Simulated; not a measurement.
## ThGa₂: computed DOS

```cif
data_structure
_symmetry_space_group_name_H-M 'P 1'
_symmetry_Int_Tables_number 1
_cell_length_a 4.2349
_cell_length_b 4.2349
_cell_length_c 4.2862
_cell_angle_alpha 90.000
_cell_angle_beta 90.000
_cell_angle_gamma 120.000
_cell_volume 66.57
loop_
_atom_site_label
_atom_site_type_symbol
_atom_site_fract_x
_atom_site_fract_y
_atom_site_fract_z
_atom_site_occupancy
Th1 Th 0.00000 0.00000 0.00000 1
Ga1 Ga 0.33333 0.66667 0.50000 1
Ga2 Ga 0.66667 0.33333 0.50000 1
```

The runs use the primitive cell with vectors (4.235, 0.000, 0.000), (-2.117, 3.668, 0.000), (0.000, 0.000, 4.286) Å, to which the k mesh refers.

Structure from Materials Project entry mp-11419 (possibly hypothetical), not relaxed further.

Spin–orbit coupling is left out, though it moves levels of the heavy atoms by tenths of an eV or more.

Computed with an electronic-structure code, DFT, LDA, all-electron LAPW, scalar-relativistic.

The runs use a Γ-centred 11×11×10 k mesh, Fermi–Dirac smearing of 0.08 eV, basis error target 0.5 meV/atom, no spin polarisation.

Task: Where is the centre of the filled Th 6d states between -14 eV and the top of the filled states?

Result: -2.45 eV from the Fermi level.

Task: Tabulate the density of states.

Result: States per eV and cell, averaged over 0.6 eV, from -5.8 to 1.2 eV, with energies (bin centres) from the Fermi level; empty bins are left out. The partial columns, the largest 4 alone, are projections on Löwdin-orthogonalised atomic shells (those that the program's projection atoms carry: the occupied ones and, for some elements, an empty d or f shell; other empty shells have no column), summed over atoms of an element. Weights on diffuse s and p shells depend on that basis and aren't pure angular character.
```tsv
E (eV)	total	Th 5f	Ga 4p	Th 6d	Ga 4s
-5.6	0.74	0.02	0.28	0.11	0.29
-5.0	0.51	0.02	0.20	0.09	0.18
-4.4	0.46	0.01	0.21	0.08	0.12
-3.8	0.62	0.02	0.33	0.11	0.10
-3.2	0.99	0.03	0.58	0.18	0.08
-2.6	1.75	0.06	1.07	0.40	0.09
-2.0	1.45	0.07	0.84	0.40	0.05
-1.4	3.07	0.12	1.53	1.26	0.03
-0.8	2.23	0.18	0.81	1.14	0.02
-0.2	0.60	0.12	0.12	0.32	0.02
0.4	2.49	1.09	0.48	0.69	0.14
1.0	3.66	2.31	0.37	0.74	0.11
```

A run of the calculation behind this (3 atoms in its input) took 2.6 min on one thread (processor not recorded). The program was a development build.
